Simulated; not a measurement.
CsICl$_{2}$ (space group R-3m)

```xyz
4
Lattice="3.0059 1.7355 4.0060 -3.0059 1.7355 4.0060 0.0000 -3.4709 4.0060" Properties=species:S:1:pos:R:3 pbc="T T T"
Cs     0.0000     0.0000     0.0000
I      0.0000     0.0000     6.0090
Cl     0.0000     0.0000     8.5343
Cl     0.0000     0.0000     3.4837
```

All values below come from LDA (plane waves to 420 eV, PAW, scalar-relativistic). DFPT wavenumbers on a 6×6×6 k mesh, in cm⁻¹; i marks imaginary ones, q is in fractions of the reciprocal vectors of the cell shown, and the three acoustic modes at Γ are left out. The non-analytic (LO-TO) term is not included, so polar modes at Γ have their transverse values. CsICl2 was relaxed with its symmetry unable to fall. Spin-orbit coupling is left out, though I is heavy.

**Question.** Is the structure dynamically stable at Γ, L = (0.5, 0.0, 0.0), F = (0.5, 0.5, 0.0), T = (0.5, 0.5, 0.5)?

**Answer.** No imaginary mode at these points (lowest 36 cm⁻¹ at T = (0.5, 0.5, 0.5)); other wave vectors were not tested.

**Question.** List the wavenumbers at Γ, L = (0.5, 0.0, 0.0), F = (0.5, 0.5, 0.0), T = (0.5, 0.5, 0.5), with degeneracies.

**Answer.** 
```json
[
 {"q": "Γ", "wavenumbers (cm⁻¹)": "53, 67 (×2), 103 (×2), 124 (×2), 230, 271"},
 {"q": "L = (0.5, 0.0, 0.0)", "wavenumbers (cm⁻¹)": "41, 42, 43, 43, 69, 75, 91, 106, 125, 133, 245, 272"},
 {"q": "F = (0.5, 0.5, 0.0)", "wavenumbers (cm⁻¹)": "38, 44, 45, 53, 72, 82, 86, 101, 127, 132, 245, 272"},
 {"q": "T = (0.5, 0.5, 0.5)", "wavenumbers (cm⁻¹)": "36 (×2), 51, 69, 77 (×2), 93 (×2), 134 (×2), 249, 273"}
]
```
